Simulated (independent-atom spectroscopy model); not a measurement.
## Ca₅Si₂N₆: microprobe k-ratios

Material: Ca₅Si₂N₆, density 3.049 g/cm³ (from a DFT-relaxed cell). k-ratios are calculated against notional pure-element standards by Monte Carlo with 8000 tracks; absorption is included, secondary fluorescence is not, and H to Be give no line. Absorption of lines under 1 keV comes from tables that are poor there, so their k-ratios are uncertain by tens of per cent; lines near an edge of the matrix are ill-defined too.

Beam 25 keV at normal incidence, take-off angle 40°.

| line | mass share (%) | k-ratio | k / mass fraction | escaping fraction | mean depth (nm) |
| --- | --- | --- | --- | --- | --- |
| Ca Kα | 58.8 | 0.549 | 0.93 | 0.88 | 1300 |
| Si Kα | 16.5 | 0.119 | 0.72 | 0.57 | 1400 |
| N Kα | 24.7 | 0.0169 | 0.07 | 0.02 | 1500 |

Run: 1.6 s of CPU time on 1 thread of Intel(R) Xeon(R) Processor @ 2.60GHz (shared host), peak memory 0.87 GiB. The time includes the standards where they had not yet been cached.
